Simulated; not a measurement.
GdTl₃ (Cu3Au type, Pm-3m) at seven volumes, r²SCAN in a plane-wave PAW code, scaled uniformly. One row is withheld.

| V (Å³/atom) | P (GPa) |
|---|---|
| 24.384 | 6.35 |
| 25.188 | 3.84 |
| 25.992 | 1.75 |
| 26.796 | 0.00 |
| 27.600 | ? |
| 28.404 | -2.67 |
| 29.207 | -3.67 |

Question: Fit the shown pressures and predict the withheld one.

Answer: P = (3/2)B₀(x^(7/2) − x^(5/2))[1 + (3/4)(B′ − 4)(x − 1)] with x = (V₀/V)^(2/3). Least squares on the six rows gives V₀ = 26.797 Å³/atom, B₀ = 53.0 GPa, B′ = 5.05. At V = 27.600, x = 0.9805 and P = -1.45 GPa. The run itself gave -1.46 GPa.

The workflow started from a Materials Project entry (that database holds measured and hypothetical structures alike); the Crystallography Open Database files this formula in space group No. 221, but the cells were not matched. Whether it is the stable phase at ambient conditions was not checked. The cell was relaxed with r²SCAN under the symmetry of its start, as lowered by the spin order; its stability against distortions is not shown here. The final state is antiferromagnetic, chosen from 4 collinear starts compared on coarse meshes (ties went to the first, and starts can fall back to one state), not a proven ground state. The 4f shell is in the valence, and the state reached may lie above the lowest one. Other orbital occupations within this spin state were not tried. No Hubbard U is applied. Scalar-relativistic: spin–orbit coupling is off unless named, which matters more the heavier the elements.

Potentials: the later of the program's two PAW sets.
